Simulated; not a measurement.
## Formation energy of RaAg3 (BiF3-type structure)

Method: PBEsol, scalar-relativistic; no spin polarisation; PAW, 600 eV, Γ-centred 8×8×8 mesh, 0.05 eV Gaussian smearing. The datasets are the program's generated set soft_2.

The cell came from substitution into a structure type; no database entry of this phase was matched, which doesn't show that none exists.

It takes space group Fm-3m (No. 225, cubic). Conventional cell: a = 7.479 Å, b = 7.479 Å, c = 7.479 Å, α = 90.00°, β = 90.00°, γ = 90.00°. Around Ra (site symmetry m-3m) lie 8 Ag at 3.24 Å. Around Ag (site symmetry m-3m) lie 8 Ag at 3.24 Å. Ag (site symmetry -43m) is surrounded by 4 Ra at 3.24 Å and 4 Ag at 3.24 Å. (Shells end 15 % past the nearest neighbour.)

The elements were computed in their standard states with the same datasets, cutoff and functional (metals past bismuth relaxed, though not below 94.5 % of their measured volumes, the rest of the way estimated from pressure and bulk modulus). Total energies depend on the potentials used, so only differences within one code and one set of settings carry meaning.

Energy of the relaxed cell (4 atoms, smearing extrapolated to zero): -37751.450 eV. Elements, in eV/atom: Ra -15185.392, Ag -7522.251.

**Question.** What is the formation energy?

**Answer.** [-37751.450 − (1 × -15185.392 + 3 × -7522.251)] / 4 = 0.17 eV/atom, or 17 kJ per mole of atoms.

The value is for 0 K, without zero-point energy. A positive value means that this structure is unstable even against the elements at this level.

With 77 valence electrons in the calculation's cell and no magnetic order, the bands, two electrons each, can't all be full or empty: band theory demands a metal.

For elements this heavy, spin–orbit coupling would shift levels and gaps; it isn't included here.

Cost: 5 of the runs behind this (PBEsol single point; inputs of 4 atoms) needed 4.3 to 17 s of wall time each (median 4.5 s), on 4 threads (processor not recorded). The program was a development build.
